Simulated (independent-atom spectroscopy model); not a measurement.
Calculated: angle-resolved photoelectron peak ratio of a uniform film on a substrate, with effective attenuation lengths from TPP-2M inelastic mean free paths (nominal band gaps) corrected for elastic scattering by the single-scattering albedo, Dirac-Hartree-Slater cross sections, magic-angle geometry in the dipole approximation. Angles are from the surface normal. Film BN (2.06 g/cm³) on Si (2.33 g/cm³), photon energy 1486.7 eV, peaks N 1s (film) and Si 2s (substrate).

Attenuation lengths: 2.86 nm for the film peak in the film, 3.41 nm for the substrate peak in the film and 2.75 nm in the substrate.

Question: The model is R = R∞·[1 − exp(−d/(L_f cos θ))]/exp(−d/(L_s cos θ)), with L_f and L_s the lengths of the film and substrate peaks in the film, and R∞ = 1.955 the ratio of the two bulk signals. How thick is the film?

```tsv
emission angle (°)	film/substrate ratio
0	35.7
10	37.4
20	43.4
30	57.0
40	89.4
45	123
50	187
```

Answer: d = 10 nm. At normal emission 1 − exp(−d/L_f) = 0.970 and exp(−d/L_s) = 0.0531, which gives R ≈ 35.7.
